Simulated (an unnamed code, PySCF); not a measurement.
Data sheet of AuCl (SMILES [Cl][Au])

| quantity | value | level | conditions |
|---|---|---|---|
| dipole moment | 3.68 D | B3LYP/def2-TZVPD, PySCF | [1] |
| dipole moment | 3.33 D | PBE/def2-TZVPD, PySCF | [2] |
| dipole moment | 3.91 D | PBE0/def2-TZVPD, PySCF | [1] |
| dipole moment | 3.98 D | PBE0/def2-TZVPD, PySCF | [2] |
| dipole moment | 3.60 D | r2SCAN/def2-TZVPD, PySCF | [2] |
| highest occupied level | -7.84 eV | B3LYP/def2-TZVPD, PySCF | [1] |
| highest occupied level | -6.80 eV | PBE/def2-TZVPD, PySCF | [2] |
| highest occupied level | -8.04 eV | PBE0/def2-TZVPD, PySCF | [2] |
| highest occupied level | -8.03 eV | PBE0/def2-TZVPD, PySCF | [1] |
| highest occupied level | -7.02 eV | r2SCAN/def2-TZVPD, PySCF | [2] |
| mean static polarisability | 45.7 bohr³ | B3LYP/def2-TZVPD, PySCF | [1] |
| mean static polarisability | 47.1 bohr³ | PBE/def2-TZVPD, PySCF | [2] |
| mean static polarisability | 44.6 bohr³ | PBE0/def2-TZVPD, PySCF | [1] |
| mean static polarisability | 44.8 bohr³ | PBE0/def2-TZVPD, PySCF | [2] |
| mean static polarisability | 46.2 bohr³ | r2SCAN/def2-TZVPD, PySCF | [2] |
| orbital gap | 3.65 eV | B3LYP/def2-TZVPD, PySCF | [1] |
| orbital gap | 1.96 eV | PBE/def2-TZVPD, PySCF | [2] |
| orbital gap | 4.20 eV | PBE0/def2-TZVPD, PySCF | [1] |
| orbital gap | 4.16 eV | PBE0/def2-TZVPD, PySCF | [2] |
| orbital gap | 2.39 eV | r2SCAN/def2-TZVPD, PySCF | [2] |
| atomisation energy De | 282.4 kJ/mol | CCSD(T)/CBS(def2-TZVPPD,def2-QZVPPD), the unnamed code | [3] |
| vertical ionisation energy (to the doublet) | 10.60 eV | CCSD(T)/CBS(def2-TZVPPD,def2-QZVPPD), the unnamed code | [3] |

[1] gas phase, geometry PBE-D3(BJ)/def2-TZVPD. [2] gas phase, geometry B3LYP-D3(BJ)/def2-TZVPD. [3] geometry B3LYP-D3(BJ)/def2-TZVP (unnamed code). Frozen core, no spin-orbit coupling.

Levels differ between rows, so values are not all on one footing.
